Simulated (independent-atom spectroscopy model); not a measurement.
Calculated for a thin film: kinematic factor at the mean atomic weight, Rutherford cross section in the laboratory frame with L'Ecuyer screening, area = atoms × cross section. Energy loss, isotope splitting and nuclear resonances are left out, resolution is ideal, and atoms about as light as the ion give no peak. Conditions: 2 MeV ⁴He ions, scattering angle 120°.

**Question.** Which composition gives this spectrum?

```
energy (keV)  relative intensity
        1629                31.4
        1747                60.9
        1808               100.0
```

In this model the signal per atom, relative to the largest, is 0.314 for the peak at 1629, 0.609 for the peak at 1747, 1.00 for the peak at 1808.

A. Y₂Ni₂Sn
B. YNi₃Sn₂
C. Y₄NiSn₈
D. YNiSn

**Answer.** D. Assignments: 1629 Ni, 1747 Y, 1808 Sn. Intensity over signal per atom gives Ni 31.4/0.314 ≈ 100, Y 60.9/0.609 ≈ 100, Sn 100.0/1.00 ≈ 100, in the ratio 1 : 1 : 1.
